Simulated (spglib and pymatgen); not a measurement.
Space group Ibam (No. 72); a = 6.263 Å, b = 11.607 Å, c = 6.096 Å, α = 90.00°, β = 90.00°, γ = 90.00°

```json
[
 {"atom": "Be", "site": "4a", "symmetry": "222", "x": "0.0000", "y": "0.0000", "z": "0.2500"},
 {"atom": "I", "site": "8j", "symmetry": "..m", "x": "0.2130", "y": "0.1154", "z": "0.0000"}
]
```

Expand the sites to the full conventional cell.

12 atoms, in fractional coordinates:

```tsv
atom	x	y	z
Be	0.0000	0.0000	0.2500
Be	0.0000	0.0000	0.7500
Be	0.5000	0.5000	0.2500
Be	0.5000	0.5000	0.7500
I	0.2130	0.1154	0.0000
I	0.2130	0.8846	0.5000
I	0.2870	0.3846	0.5000
I	0.2870	0.6154	0.0000
I	0.7130	0.3846	0.0000
I	0.7130	0.6154	0.5000
I	0.7870	0.1154	0.5000
I	0.7870	0.8846	0.0000
```

Structure: Materials Project mp-570886, relaxed with DFT. Analysis: spglib and pymatgen, 0.01 Å.
